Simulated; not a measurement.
# Guessed and relaxed cells of Li₂NbO₃

A trial structure of Li₂NbO₃ was built thus: random cell by space group and Wyckoff sites (P6/mmm, No. 191). Its size is a rough estimate.

POSCAR.start

```
Li Nb O
1.0
     3.22163    0.00000    0.00000
    -1.61081    2.79001    0.00000
     0.00000    0.00000    7.06928
Li Nb O
2 1 3
Direct
  0.00000 0.00000 0.32744
  0.00000 0.00000 0.67256
  0.00000 0.00000 0.00000
  0.33333 0.66667 0.00000
  0.66667 0.33333 0.00000
  0.00000 0.00000 0.50000
```

Theory: DFT PBE, scalar-relativistic, plane waves, PAW. Cutoff 420 eV, Gaussian smearing, Γ-centred meshes. Cell and atoms relax first on a coarse mesh and then on a finer one. In between, the cell is made exact in the group found at 0.06 Å. In metals the finer mesh still leaves noise of several meV/atom or more. The steps can't lower the symmetry of their start. No spin polarisation.

POSCAR.end

```
Li Nb O
1.0
     3.68936    0.00000    0.00000
    -1.84468    3.19508    0.00000
     0.00000    0.00000    9.45837
Li Nb O
2 1 3
Direct
  0.00000 0.00000 0.32208
  0.00000 0.00000 0.67792
  0.00000 0.00000 0.00000
  0.33333 0.66667 0.00000
  0.66667 0.33333 0.00000
  0.00000 0.00000 0.50000
```

The symmetry stays P6/mmm (No. 191). The volume per atom grows by 75.5 %, from 10.6 to 18.6 Å³. The shortest distance goes from 1.22 Å (Li–O) to 1.68 Å (Li–O). The ratio c/a of the conventional cell changes by a factor of 1.17. The energy falls by about 1.9 eV/atom (the start's value is from the coarse mesh).

* Volume per atom: 18.58 Å³
* Density: 2.31 g/cm³
* Energy over the elements: −0.89 eV/atom
* Gap on the 12×12×4 mesh of the 6-atom cell: 0 eV (a metal)

Energies over the elements count from the elements' standard structures at the same level (O₂ as a molecule), with no fitted energy shifts.

The last run used Gaussian smearing of 0.10 eV. An odd number of electrons in the primitive cell allows no gap without spin; a larger cell or a magnetic state could open one. The cell is a metal run without spin; a magnetic state may lie lower. Symmetry constrained the relaxation, so the result can be a saddle point. In all, the 3 runs took 2.3 min on 1 thread of AMD EPYC (Zen 3) (shared host). Another cell of Li2NbO3 relaxed alike, in R-3m, lies 1.23 eV/atom lower, so this cell isn't the stable form at this level.
